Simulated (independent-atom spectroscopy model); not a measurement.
# Gd₃B₇W: electron backscattering and penetration

Material: Gd₃B₇W, density 9.057 g/cm³ (from a DFT-relaxed cell). Monte Carlo simulation with 6000 electron tracks, free-atom Dirac elastic cross sections and the Joy-Luo stopping power; no straggling, secondaries or channelling.

Input settings:

```yaml
task: "sem"
elements: ["Gd", "B", "W"]
counts: [3, 7, 1]
density: 9.057   # g/cm^3
beam_energy: [10, 15, 50]   # keV
tilt: 70   # deg
```

Beam tilt 70° from the normal.

```
beam (keV)  backscatter coefficient  mean exit energy / beam energy  depth holding 99 % of tracks (nm)  median deposition depth (nm)  radius holding 90 % of exits (nm)
        10                     0.64                            0.83                                320                            77                                180
        15                     0.65                            0.84                                590                           150                                330
        50                     0.68                            0.86                               4200                          1100                               2200
```

Run: 1.3 s of CPU time on 1 thread of Intel(R) Xeon(R) Processor @ 2.60GHz (shared host), peak memory 0.87 GiB.
